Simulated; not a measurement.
# Mg₃Pa in the AuCu3-type structure

Level of theory: DFT, PBE+U (U_eff = 3 eV on Pa 5f), scalar-relativistic, collinear spin; plane waves to 420 eV with PAW datasets, Γ-centred 6×6×6 mesh, 0.05 eV Gaussian smearing; PAW files: the program's generated set soft_2.

```
Pa Mg
1.0
     4.69329    0.00000    0.00000
     0.00000    4.69329    0.00000
     0.00000    0.00000    4.69329
Pa Mg
1 3
Direct
  0.00000 0.00000 0.00000
  0.00000 0.50000 0.50000
  0.50000 0.50000 0.00000
  0.50000 0.00000 0.50000
```

The start was a prototype's sites filled with these elements, not a measured cell.

Magnetic state: ferromagnetic, site spin moments Pa 1.24; Mg 0.07 μB.

The cell above was scaled in volume, its shape and atoms being fixed by the lattice's symmetry. Energies are counted from the cell above.

The cell is relaxed to zero pressure at this level.

```json
{"V (Å³/atom)": "24.42", "ΔE (meV/atom)": "12.7", "P (GPa)": "2.9", "largest moment (μB)": "1.20"}
{"V (Å³/atom)": "24.81", "ΔE (meV/atom)": "6.6", "P (GPa)": "2.1", "largest moment (μB)": "1.21"}
{"V (Å³/atom)": "25.33", "ΔE (meV/atom)": "1.7", "P (GPa)": "1.0", "largest moment (μB)": "1.23"}
{"V (Å³/atom)": "25.84", "ΔE (meV/atom)": "0.0", "P (GPa)": "0.0", "largest moment (μB)": "1.24"}
{"V (Å³/atom)": "26.36", "ΔE (meV/atom)": "1.3", "P (GPa)": "-0.8", "largest moment (μB)": "1.25"}
{"V (Å³/atom)": "26.88", "ΔE (meV/atom)": "?", "P (GPa)": "?", "largest moment (μB)": "?"}
{"V (Å³/atom)": "27.65", "ΔE (meV/atom)": "15.8", "P (GPa)": "-2.7", "largest moment (μB)": "1.28"}
{"V (Å³/atom)": "28.43", "ΔE (meV/atom)": "31.2", "P (GPa)": "-3.6", "largest moment (μB)": "1.30"}
```

Problem. Fill in the withheld row.

Solution. ΔE (meV/atom): 5.2, P (GPa): -1.6, largest moment (μB): 1.26.

Problem. What do the points give for the equilibrium volume, the bulk modulus and its pressure derivative (third-order Birch–Murnaghan)?

Solution. V0 = 25.87 Å³/atom, B0 = 46 GPa, B0′ = 3.7.

B0·V0 = 45.8 GPa × 25.87 Å³ = 7.40 eV/atom sets the scale: near the minimum ΔE ≈ ½ B0 V0 x², with x = V/V0 − 1, and a pressure of 0.5 GPa squeezes the volume by about 1 %. At the ends of the curve: x = −5.6 % predicts 11.6 meV/atom and the run gives 12.7; x = +9.9 % predicts 36.1 meV/atom and the run gives 31.2. The curve is steeper than the parabola on the compressed side and flatter on the expanded side: the bulk modulus rises with pressure.

The moment grows with the volume: wider spacing narrows the bands, and exchange then polarises them more fully.

With a Hubbard U or exact exchange the result depends on the state in which the open shell ends, and a lower one can't be excluded. Scalar-relativistic only: spin–orbit splittings of the heavy atoms' levels are missing. Site moments are of spin, integrated over atomic spheres. A U this large suits insulating oxides and halides; in metallic or weakly ionic compounds it tends to overlocalise the f shell and to swell the cell, often by several per cent. Moments, order and f weight that it makes in a metal aren't predictions. The moments were started parallel, and the real magnetic order may be another.

Run times: 8 of the runs behind this (inputs of 4 atoms) took 13 to 52 s of wall time each (median 16 s), on 2 threads (processor not recorded). The program was a development build.
